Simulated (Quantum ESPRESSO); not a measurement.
**Electric field gradients in AlGa3N4 (changed cell)**

```yaml
crystal:
  lattice:
    - [4.42697, 0.00000, 0.00000]
    - [0.00000, 4.42697, 0.00000]
    - [0.00000, 0.00000, 4.56112]
  atoms:
    - { symbol: Al, position: [0.00000, 0.00000, 0.00000] }
    - { symbol: Ga, position: [0.50000, 0.50000, 0.00000] }
    - { symbol: Ga, position: [0.00000, 0.50000, 0.50000] }
    - { symbol: Ga, position: [0.50000, 0.00000, 0.50000] }
    - { symbol: N, position: [0.75573, 0.75573, 0.24456] }
    - { symbol: N, position: [0.75573, 0.24427, 0.75544] }
    - { symbol: N, position: [0.24427, 0.24427, 0.24456] }
    - { symbol: N, position: [0.24427, 0.75573, 0.75544] }
```
The cell was made here from a computed Materials Project entry: strained by +2 % along the cube axis and by -1 % across it, atoms relaxed (PBE without dispersion, pw.x of a modified build of Quantum ESPRESSO, symmetry kept). The parent is AlGa3N4 in P-43m; whether this form has been observed was not checked. Stability against distortions was not tested.

Computed: field gradients by a PBE PAW density (pw.x of Quantum ESPRESSO, JTH datasets) with the all-electron reconstruction of Petrilli and co-workers, 25 Ha, k-mesh 5×5×5 through Γ.

```json
[
 {"site": "Al (atom 1)", "site symmetry": "-42m", "Vzz (10²¹ V/m²)": "-0.35", "η_Q": "0.00", "∣C_Q∣ (MHz)": "1.23 (²⁷Al)"},
 {"site": "Ga1 (atom 2)", "site symmetry": "-42m", "Vzz (10²¹ V/m²)": "0.22", "η_Q": "0.00", "∣C_Q∣ (MHz)": "0.90 (⁶⁹Ga)"},
 {"site": "Ga2 (atoms 3, 4)", "site symmetry": "222", "Vzz (10²¹ V/m²)": "1.43", "η_Q": "0.80", "∣C_Q∣ (MHz)": "5.90 (⁶⁹Ga)"},
 {"site": "N (atoms 5, 6, 7, 8)", "site symmetry": "m", "Vzz (10²¹ V/m²)": "-1.72", "η_Q": "0.25", "∣C_Q∣ (MHz)": "0.85 (¹⁴N)"}
]
```

Quadrupole moments taken as inputs (sizes, barn, from the tables of PySCF and pymatgen): ²⁷Al 0.1466, ⁶⁹Ga 0.171, ¹⁴N 0.0204.

Convention: |Vzz| is the largest principal value, η_Q = (Vxx − Vyy)/Vzz, |C_Q| = |eQVzz/h|. Cores are frozen. Against all-electron runs on small test molecules, this scheme's |Vzz| missed by −7 % on Al, −8 % on Ga, under 1 % on N. Static lattice: thermal averaging is not included.
